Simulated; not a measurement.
A generator proposed this cell of CrWN3.

```yaml
crystal:
  lattice:
    - [3.64561, 0.00000, 0.00000]
    - [0.00000, 3.64561, 0.00000]
    - [0.00000, 0.00000, 3.64561]
  atoms:
    - { symbol: Cr, position: [0.00000, 0.00000, 0.00000] }
    - { symbol: W, position: [0.50000, 0.50000, 0.50000] }
    - { symbol: N, position: [0.50000, 0.00000, 0.00000] }
    - { symbol: N, position: [0.00000, 0.50000, 0.00000] }
    - { symbol: N, position: [0.00000, 0.00000, 0.50000] }
```

These are results of DFT PBE, scalar-relativistic, plane waves, PAW, not measurements. Settings: cutoff 420 eV, Γ-centred mesh 6×6×6 on the computed 5-atom cell, Gaussian smearing of 0.10 eV; collinear spin from starting moments 3.0 0.0 0.0 0.0 0.0 μB.

Energies over the elements count from the elements' standard structures at the same level (N₂ as a molecule), with no fitted energy shifts.

Q: What does a single point on this coarse mesh give?

A: The pressure is 2.3 GPa (it wants to expand), the largest force is 0.00 eV/Å (symmetry fixes the atoms), and the energy is +1.01 eV/atom against the elements. The shortest distance is 1.82 Å.

Q: Is it a good guess?

A: A good one: relaxing gains under 0.1 eV/atom (the start's value is from the coarse mesh, so the gain is rough) in 7 ionic steps and ends at +1.01 eV/atom on the finer mesh. The symmetry stays Pm-3m (No. 221). The end has the cubic perovskite type. The volume per atom grows by 1.4 %, from 9.7 to 9.8 Å³. The shortest distance goes from 1.82 Å (Cr–N) to 1.83 Å (Cr–N). Conventional cell: a = 3.662 Å. Cr is surrounded by 6 N at 1.83 Å and 8 W at 3.17 Å; W has 12 N at 2.59 Å and 8 Cr at 3.17 Å; around N lie 2 Cr at 1.83 Å, 4 W at 2.59 Å and 8 N at 2.59 Å.

The last run used collinear spin, a 10×10×10 mesh for its 5-atom cell and Gaussian smearing of 0.10 eV. These runs have no spin–orbit coupling, which can matter for W. The magnetic state reached may not be the lowest. The relaxation can't lower the symmetry of the start, and the grade says only how near the guess is to its own end. Symmetry constrained the relaxation, so the result can be a saddle point. Another cell of CrWN3 relaxed alike, in Pm-3m, lies 0.47 eV/atom lower, so this cell isn't the stable form at this level.

Wall time of the runs with 5 atoms in the input, where recorded: PBE single point, 5.3 s; PBE cell relaxation (2 runs), 29 to 60 s each. They ran on one thread of Intel Xeon Gold 6455B (Sapphire Rapids). Launch command: `dft run input.yaml --threads 1 --pin off --max-ram 2560MiB --backend cpu --events-out ev --progress --plain --runs-dir out`. Each time covers all that its run computed. The hosts were shared with other jobs. The program was a development build.
